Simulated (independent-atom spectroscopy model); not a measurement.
Calculated: angle-resolved photoelectron peak ratio of a uniform film on a substrate, with effective attenuation lengths from TPP-2M inelastic mean free paths (nominal band gaps) corrected for elastic scattering by the single-scattering albedo, Dirac-Hartree-Slater cross sections, magic-angle geometry in the dipole approximation. Angles are from the surface normal. Film Cr (6.81 g/cm³) on Si (2.33 g/cm³), photon energy 1486.7 eV, peaks Cr 2p3/2 (film) and Si 2s (substrate).

Attenuation lengths: 1.30 nm for the film peak in the film, 1.81 nm for the substrate peak in the film and 2.75 nm in the substrate.

**Question.** The model is R = R∞·[1 − exp(−d/(L_f cos θ))]/exp(−d/(L_s cos θ)), with L_f and L_s the lengths of the film and substrate peaks in the film, and R∞ = 5.938 the ratio of the two bulk signals. How thick is the film?

| emission angle (°) | film/substrate ratio |
| --- | --- |
| 0 | 2.77 |
| 10 | 2.82 |
| 20 | 2.97 |
| 30 | 3.26 |
| 40 | 3.75 |
| 45 | 4.11 |
| 50 | 4.59 |
| 55 | 5.26 |

**Answer.** d = 0.55 nm. At normal emission 1 − exp(−d/L_f) = 0.345 and exp(−d/L_s) = 0.738, which gives R ≈ 2.77.
